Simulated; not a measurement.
# How far is this Cd₇S from the hull?

All numbers below come from DFT PBE, scalar-relativistic, plane waves, PAW. All cells share a 420 eV cutoff and Γ-centred k meshes spaced about 0.3 Å⁻¹ or finer (0.25 for metals, 2π included). No spin polarisation.

Energies over the elements count from the elements' standard structures at the same level, with no fitted energy shifts.

These are static total energies at zero pressure. The reference form of S is held partly by dispersion forces, which this level lacks.

The competitors are the elements and 3 reference phases of this chemical system (from databases or known types: Cd2S, CdS, CdS2), relaxed at the same level; other known phases may be missing.

The candidate was reached from: a cell proposed by chemical analogy.

```cif
data_structure
_symmetry_space_group_name_H-M 'P-3m1'
_symmetry_Int_Tables_number 164
_cell_length_a 3.6132
_cell_length_b 3.6132
_cell_length_c 16.9519
_cell_angle_alpha 90.000
_cell_angle_beta 90.000
_cell_angle_gamma 120.000
_cell_volume 191.66
loop_
_atom_site_label
_atom_site_type_symbol
_atom_site_symmetry_multiplicity
_atom_site_Wyckoff_symbol
_atom_site_fract_x
_atom_site_fract_y
_atom_site_fract_z
_atom_site_occupancy
Cd1 Cd 2 d 0.66667 0.33333 0.89952 1
Cd2 Cd 2 d 0.33333 0.66667 0.76880 1
Cd3 Cd 2 d 0.66667 0.33333 0.63538 1
Cd4 Cd 1 b 0.00000 0.00000 0.50000 1
S1 S 1 a 0.00000 0.00000 0.00000 1
```

The lowest competing mixture at this composition:

```
phase       space group   source  share of atoms  ΔE_f (eV/atom)
   Cd                 -  element          0.7500         -0.0060
  CdS  P6_3mc (No. 186)      COD          0.2500          -0.660
```

The lowest database cell of Cd (-0.0060) lies slightly below the reference, hence the non-zero entry.

Q: What are the hull's energy here, the candidate's formation energy and its margin?

A: The hull lies at -0.170 eV/atom, the weighted sum of the last column. The candidate has -0.048 eV/atom, which is 122 meV/atom above it (121 meV/atom from unrounded values). The candidate matches no cell in the subsets of the Crystallography Open Database and the Materials Project at hand. It is metastable at best. Phonons aren't part of this comparison.
